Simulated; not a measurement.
LaTe$_{2}$ in space group P4/nmm (No. 129; Te on 2a, Te on 2c, La on 2c) under volume change, plane-wave PAW PBE, shape and atoms relaxed at each volume.

```json
[
 {"V (Å³/atom)": "29.354", "E − E(relaxed) (meV/atom)": "50.5", "P (GPa)": "6.04"},
 {"V (Å³/atom)": "30.322", "E − E(relaxed) (meV/atom)": "21.2", "P (GPa)": "3.71"},
 {"V (Å³/atom)": "31.290", "E − E(relaxed) (meV/atom)": "5.0", "P (GPa)": "1.71"},
 {"V (Å³/atom)": "32.258", "E − E(relaxed) (meV/atom)": "0.0", "P (GPa)": "0.00"},
 {"V (Å³/atom)": "33.225", "E − E(relaxed) (meV/atom)": "(withheld)", "P (GPa)": "(withheld)"},
 {"V (Å³/atom)": "34.193", "E − E(relaxed) (meV/atom)": "17.2", "P (GPa)": "-2.71"},
 {"V (Å³/atom)": "35.161", "E − E(relaxed) (meV/atom)": "(withheld)", "P (GPa)": "(withheld)"}
]
```

**Question.** What belongs in the gaps?

**Answer.** 
- 33.225, E − E(relaxed) (meV/atom): 4.5
- 33.225, P (GPa): -1.46
- 35.161, E − E(relaxed) (meV/atom): 36.9
- 35.161, P (GPa): -3.78

**Question.** What does a third-order Birch–Murnaghan fit give for V₀, B₀ and B′?

**Answer.** V₀ = 32.26 Å³/atom, B₀ = 52.6 GPa, B′ = 4.2.

The workflow started from an entry of the Crystallography Open Database (COD), which files this formula under 2 space groups. Its standing as an ambient phase is unchecked. The PBE relaxation kept the symmetry of its start; whether a distortion lowers the energy is not shown. Spin–orbit coupling is left out wherever it is not named.

Potentials: the later of the program's two PAW sets.
